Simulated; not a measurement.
InF$_{3}$ in space group R-3c (No. 167; In on 6b, F on 18e) is relaxed with DFT-r²SCAN with PAW potentials. What lattice parameters of the conventional cell result?

a = 5.304 Å, c = 14.594 Å.

Give the free coordinates with the occupied sites.

In one choice of origin and axes:

| atom | site | symmetry | x | y | z |
|---|---|---|---|---|---|
| In | 6b | -3. | 0.0000 | 0.0000 | 0.0000 |
| F | 18e | .2 | 0.3679 | 0.3679 | 0.2500 |

Is it a metal or does it have a gap at this level?

A gap of 5.13 eV, indirect.

The workflow started from a Materials Project entry (that database holds measured and hypothetical structures alike); the Crystallography Open Database files this formula in space group No. 167, but the cells were not matched. Whether it is the stable phase at ambient conditions was not checked. Symmetry was held in the r²SCAN relaxation; whether a distortion lowers the energy is not shown. Spin–orbit coupling is left out wherever it is not named.

Potentials: the later of the program's two PAW sets.
